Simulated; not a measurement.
ZrO$_{2}$ in space group Pbca (No. 61; Zr on 8c, O on 8c, O on 8c) under volume change, DFT-PBEsol with PAW potentials, shape and atoms relaxed at each volume.

| V (Å³/atom) | E − E(relaxed) (meV/atom) | P (GPa) | gap on the k-mesh (eV) |
|---|---|---|---|
| 10.137 | 68.0 | 22.54 | 3.93 |
| 10.471 | 29.4 | 14.51 | 3.97 |
| 10.805 | 7.1 | 6.93 | 3.88 |
| 11.140 | 0.0 | 0.00 | 3.76 |
| 11.474 | 6.6 | -6.17 | 3.63 |
| 11.808 | 25.1 | -11.49 | 3.53 |
| 12.142 | 53.8 | -15.84 | 3.47 |

### Question
What does a third-order Birch–Murnaghan fit give for V₀, B₀ and B′?

### Answer
V₀ = 11.14 Å³/atom, B₀ = 211 GPa, B′ = 2.8.

The workflow started from a Materials Project entry (that database holds measured and hypothetical structures alike); the Crystallography Open Database copy checked does not list it. It is not the phase usual at ambient conditions (space group No. 14). The cell was relaxed with PBEsol under the symmetry of its start; its stability against distortions is not shown here. No spin polarisation was allowed. Scalar-relativistic: spin–orbit coupling is off unless named, which matters more the heavier the elements.

Potentials: the earlier of the program's two PAW sets. The files were generated under PBE; for other functionals the program regenerates the frozen cores, and for LDA and PBEsol the local potential too.
